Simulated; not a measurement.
CdS2 in space group Pa-3 (No. 205; Cd on 4a, S on 8c) under volume change, the unnamed program at the r²SCAN level (PAW), atoms relaxed at each volume in a fixed cubic cell.

```json
[
 {"V (Å³/atom)": "19.386", "E − E(relaxed) (meV/atom)": "43.2", "P (GPa)": "7.91", "gap on the k-mesh (eV)": "1.64"},
 {"V (Å³/atom)": "20.025", "E − E(relaxed) (meV/atom)": "18.0", "P (GPa)": "4.80", "gap on the k-mesh (eV)": "1.63"},
 {"V (Å³/atom)": "20.664", "E − E(relaxed) (meV/atom)": "4.3", "P (GPa)": "2.19", "gap on the k-mesh (eV)": "1.62"},
 {"V (Å³/atom)": "21.304", "E − E(relaxed) (meV/atom)": "0.0", "P (GPa)": "0.00", "gap on the k-mesh (eV)": "1.59"},
 {"V (Å³/atom)": "21.943", "E − E(relaxed) (meV/atom)": "3.8", "P (GPa)": "-1.83", "gap on the k-mesh (eV)": "1.55"},
 {"V (Å³/atom)": "22.582", "E − E(relaxed) (meV/atom)": "14.3", "P (GPa)": "-3.37", "gap on the k-mesh (eV)": "1.50"},
 {"V (Å³/atom)": "23.221", "E − E(relaxed) (meV/atom)": "30.4", "P (GPa)": "-4.66", "gap on the k-mesh (eV)": "1.45"}
]
```

**Question.** What does a third-order Birch–Murnaghan fit give for V₀, B₀ and B′?

**Answer.** V₀ = 21.31 Å³/atom, B₀ = 66.6 GPa, B′ = 4.8.

**Question.** How does the gap respond to pressure near equilibrium?

**Answer.** dE_g/d ln V ≈ -1.1 eV, so dE_g/dP = −(dE_g/d ln V)/B₀ ≈ 16 meV/GPa (for the gap sampled on this mesh).

The first step of the workflow began from a Materials Project structure, measured or hypothetical; the Crystallography Open Database copy checked does not list it. Whether it is the stable phase at ambient conditions was not checked. The r²SCAN relaxation kept the symmetry of its start; its stability against distortions is not shown here. Scalar-relativistic: spin–orbit coupling is off unless named, which matters more the heavier the elements.

Potentials: the later of the program's two PAW sets.
